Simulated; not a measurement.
Li2O:
Space group Fm-3m (No. 225); a = 4.6257 Å, b = 4.6257 Å, c = 4.6257 Å, α = 90.00°, β = 90.00°, γ = 90.00°

```
atom  site  symmetry       x       y       z
----  ----  --------  ------  ------  ------
O       4a      m-3m  0.0000  0.0000  0.0000
Li      8c      -43m  0.2500  0.2500  0.2500
```
(The calculation used a cell of 3 atoms; values per cell refer to that cell.)

Relaxed with PBE.

Q: Give the optical modes at the zone centre with their infrared and Raman activity from DFPT, PBE (plane waves, PAW).

A: Transverse frequencies, without the LO–TO term; a row sums one degenerate level.

```tsv
ω (cm⁻¹)	degeneracy	IR ((D/Å)²/amu)	Raman (Å⁴/amu)	activity	symmetry
422	3	30.52	0	IR	T1u
520	3	0.00	6.1	Raman	T2g
```

Q: How high does the top mode go among those that the LO–TO term moves?

A: 692 cm⁻¹ for q along x.

The PBE relaxation kept the symmetry of its start; phonons on a q-mesh show no instability. The volume moved by -18 % from the start of the relaxation. The volume fell by over 15 % from the filed cell, which may lack light atoms or belong to other conditions.

Potentials: the later of the program's two PAW sets.
